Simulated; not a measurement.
Here is the system:

hypothetical SnSe₂ (rutile)

```yaml
crystal:
  lattice:
    - [13.12745, 0.00000, 0.00000]
    - [6.56372, 6.56372, 0.00000]
    - [0.00000, 0.00000, 4.02544]
  atoms:
    - { symbol: Sn, position: [0.00000, 0.00000, 0.00000] }
    - { symbol: Sn, position: [0.50000, 0.00000, 0.00000] }
    - { symbol: Sn, position: [0.00000, 0.50000, 0.50000] }
    - { symbol: Sn, position: [0.50000, 0.50000, 0.50000] }
    - { symbol: Se, position: [0.00000, 0.30678, 0.00000] }
    - { symbol: Se, position: [0.50000, 0.30678, 0.00000] }
    - { symbol: Se, position: [0.30678, 0.19322, 0.50000] }
    - { symbol: Se, position: [0.80678, 0.19322, 0.50000] }
    - { symbol: Se, position: [0.69322, 0.80678, 0.50000] }
    - { symbol: Se, position: [0.19322, 0.80678, 0.50000] }
    - { symbol: Se, position: [0.00000, 0.69322, 0.00000] }
    - { symbol: Se, position: [0.50000, 0.69322, 0.00000] }
```

The atoms are displaced by Q × the pattern below (from a DFPT mode at M = (0.5, 0.5, 0.0), largest move 1; Q in Å), at fixed cell. It is one choice among 2 degenerate patterns. (q is in reciprocal vectors of the primitive cell; the cell shown is doubled to hold the pattern.)

```tsv
atom	x	y	z
Sn1	0.054	-0.054	0.000
Sn2	-0.054	0.054	0.000
Sn3	0.426	-0.426	0.000
Sn4	-0.426	0.426	0.000
Se5	-0.707	0.707	0.000
Se6	0.707	-0.707	0.000
Se7	-0.105	0.105	0.000
Se8	0.105	-0.105	0.000
Se9	-0.105	0.105	0.000
Se10	0.105	-0.105	0.000
Se11	-0.707	0.707	0.000
Se12	0.707	-0.707	0.000
```

Calculation: PBE (plane waves to 420 eV, PAW, scalar-relativistic). k mesh 7×7×12 (Γ-centred), Fermi-Dirac smearing 0.05 eV. The energy includes the smearing's −TS. With partly filled bands, energies and forces of such displacements shift with the k mesh and the smearing. At this level the bands of SnSe2 touch or barely overlap. SnSe2 was placed on the rutile prototype; in this space group it isn't among the measured cells at hand, so it is a hypothetical phase, unless it forms under other conditions; the measured ambient cells at hand have space group No. 164. SnSe2 was relaxed with its symmetry unable to fall. ΔE is measured from the undisplaced structure.

The scan covers Q from -0.660 to 0.660 Å in 13 points.

Q: Which space group does the distorted structure have?

A: Pmma (No. 51), lowered from P4_2/mnm.

Q: Is this a single well or a double well?

A: A double well: the undisplaced structure is a maximum between two minima.

Q: By a smooth curve through the points, how far does the most displaced atom move to reach the deepest minimum?

A: 0.32 Å from zero.

Q: What is the energy change at Q = 0.660 Å?

A: 1171 meV/cell.

Q: By a smooth curve, how deep is the well, measured from the undisplaced structure?

A: 185 meV/cell, cell held fixed.

(A displaced cell: forces are minus the slopes of the energy, force constants its curvatures, and phonons follow from these.)
